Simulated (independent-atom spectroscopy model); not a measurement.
**X-ray reflectivity of TaN / SrTiO₃**

Simulated: specular X-ray reflectivity by Parratt recursion with Névot-Croce roughness and Henke factors; no beam divergence or background; θ is the grazing angle of incidence, not 2θ. Photon energy 8047.8 eV; layers from the top.

| layer | density (g/cm³) | thickness (nm) | roughness of its top (nm) |
| --- | --- | --- | --- |
| TaN | 12.43 | 6.01 | 0.38 |
| SrTiO₃ | 5.12 | substrate | 0.89 |

```tsv
θ (°)	log₁₀ R
0.1	-0.02
0.15	-0.02
0.2	-0.03
0.25	-0.05
0.3	-0.08
0.35	-0.20
0.4	-0.33
0.45	-0.49
0.5	-0.67
0.55	-0.88
0.6	-1.12
0.65	-1.40
0.7	-1.71
0.75	-2.05
0.8	-2.38
0.85	-2.62
0.9	-2.69
0.95	-2.67
1	-2.64
1.05	-2.65
1.1	-2.69
1.15	-2.76
1.2	-2.85
1.25	-2.97
1.3	-3.11
1.35	-3.26
1.4	-3.41
1.45	-3.54
1.5	-3.65
1.55	-3.72
1.6	-3.77
1.65	-3.81
1.7	-3.85
1.75	-3.90
1.8	-3.95
1.85	-4.02
1.9	-4.09
1.95	-4.17
2	-4.26
2.05	-4.34
2.1	-4.42
2.15	-4.50
2.2	-4.57
2.25	-4.64
2.3	-4.70
2.35	-4.76
2.4	-4.83
2.45	-4.89
2.5	-4.95
2.55	-5.02
2.6	-5.09
2.65	-5.15
2.7	-5.22
2.75	-5.29
2.8	-5.36
2.85	-5.43
2.9	-5.49
2.95	-5.56
3	-5.63
3.05	-5.70
```

The reflectivity stays below one half from 0.4° on. Away from its ends the grid shows 1 minimum deeper than 0.02 in log₁₀ R, and log₁₀ R is -5.7 at 3.05°.
